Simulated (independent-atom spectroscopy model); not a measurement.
Angle-resolved photoemission from 4.6 nm Pd on InP

Calculated: angle-resolved photoelectron peak ratio of a uniform film on a substrate, with effective attenuation lengths from TPP-2M inelastic mean free paths (nominal band gaps) corrected for elastic scattering by the single-scattering albedo, Dirac-Hartree-Slater cross sections, magic-angle geometry in the dipole approximation. Angles are from the surface normal. Film Pd (11.4 g/cm³) on InP (4.81 g/cm³), photon energy 1486.7 eV, peaks Pd 3d5/2 (film) and In 3d5/2 (substrate).

Attenuation lengths: 1.23 nm for the film peak in the film, 1.13 nm for the substrate peak in the film and 1.98 nm in the substrate.

The ratio is R = R∞·[1 − exp(−d/(L_f cos θ))]/exp(−d/(L_s cos θ)), with L_f and L_s the first two lengths and R∞ = 1.444 the ratio of the bulk signals, which holds the third.

| emission angle (°) | film/substrate ratio |
| --- | --- |
| 0 | 82.2 |
| 10 | 87.6 |
| 20 | 107 |
| 30 | 156 |
| 40 | 289 |
